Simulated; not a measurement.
The calculation used DFT PBE, scalar-relativistic, plane waves, PAW. All cells share a 420 eV cutoff and Γ-centred k meshes spaced about 0.3 Å⁻¹ or finer (0.25 for metals, 2π included). No spin polarisation.

Energies over the elements count from the elements' standard structures at the same level (O₂ as a molecule), with no fitted energy shifts.

Temperature and zero-point effects are left out. Kohn–Sham gaps at this level usually fall short of measured ones. The reference form of Se is held partly by dispersion forces, which this level lacks.

The competitors are the elements and 11 reference phases of this chemical system (from databases or known types, among them Se2O5, SeO2, SeO3, Zn5O12, ZnO, ZnO2, ZnSe, ZnSe2), relaxed at the same level; other known phases may be missing.

**Question.** Propose a crystal containing Zn, Se and O that lies within 0.1 eV/atom of the hull of database phases or under it, with a gap near 0.6 eV.

**Answer.** Zn₄SeO₃, space group P6_3mc (No. 186), at -1.156 eV/atom against the elements, with a gap of 0.59 eV on its mesh. Zn on a site of symmetry 3m is surrounded by 3 O at 2.10 Å and 1 Se at 2.46 Å; Zn on a site of symmetry m has 3 O at 2.00–2.02 Å and 1 Se at 2.39 Å; Se has 4 Zn at 2.39–2.46 Å; around O lie 4 Zn at 2.00–2.10 Å.

```cif
data_structure
_symmetry_space_group_name_H-M 'P6_3mc'
_symmetry_Int_Tables_number 186
_cell_length_a 6.9362
_cell_length_b 6.9362
_cell_length_c 5.6062
_cell_angle_alpha 90.000
_cell_angle_beta 90.000
_cell_angle_gamma 120.000
_cell_volume 233.58
loop_
_atom_site_label
_atom_site_type_symbol
_atom_site_symmetry_multiplicity
_atom_site_Wyckoff_symbol
_atom_site_fract_x
_atom_site_fract_y
_atom_site_fract_z
_atom_site_occupancy
Zn1 Zn 2 b 0.33333 0.66667 0.44891 1
Zn2 Zn 6 c 0.29455 0.14728 0.35897 1
Se1 Se 2 b 0.66667 0.33333 0.51056 1
O1 O 6 c 0.16017 0.32033 0.50287 1
```

The lowest competing mixture:

| phase | space group | source | share of atoms | ΔE_f (eV/atom) |
| --- | --- | --- | --- | --- |
| ZnO | P6_3mc (No. 186) | COD | 0.7500 | -1.424 |
| ZnSe | F-43m (No. 216) | Materials Project | 0.2500 | -0.713 |

The candidate lies 90 meV/atom above it. The candidate matches no cell in the subsets of the Crystallography Open Database and the Materials Project at hand. It is metastable at best. Phonons aren't part of this comparison. Other answers may fit too; this one was computed.
